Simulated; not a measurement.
Phonons of a relaxed structure of Nb by density-functional perturbation theory (low response-accuracy setting, no LO–TO term) at Γ and zone-boundary points with q components 0 or ½ of the primitive reciprocal vectors. All values below come from PBEsol (plane waves to 420 eV, PAW, scalar-relativistic). Γ-centred k-mesh 20×20×20, Fermi–Dirac smearing 0.05 eV. The values are rounded to 5 cm⁻¹; in metals and narrow-gap cells they move by 10 % and more with mesh and smearing.

```
CELL_PARAMETERS angstrom
     -1.63563     1.63563     1.63563
      1.63563    -1.63563     1.63563
      1.63563     1.63563    -1.63563
ATOMIC_POSITIONS crystal
  Nb 0.00000 0.00000 0.00000
```

Space group Im-3m (No. 229), bcc (W type).

Question: Are there soft modes? Where, and how strong?

Answer: No instability shows at these points (nothing beyond 15i cm⁻¹, the threshold used here). Other wavevectors were not sampled, so this does not prove stability.

Question: Give the phonon wavenumbers.

Answer: 
| q | wavenumbers (cm⁻¹; i marks imaginary) |
|---|---|
| Γ | 0 (×3) |
| N (½, 0, 0) | 140, 170, 185 |
| H (½, ½, ½) | 220 (×3) |

No spin polarisation in the result.
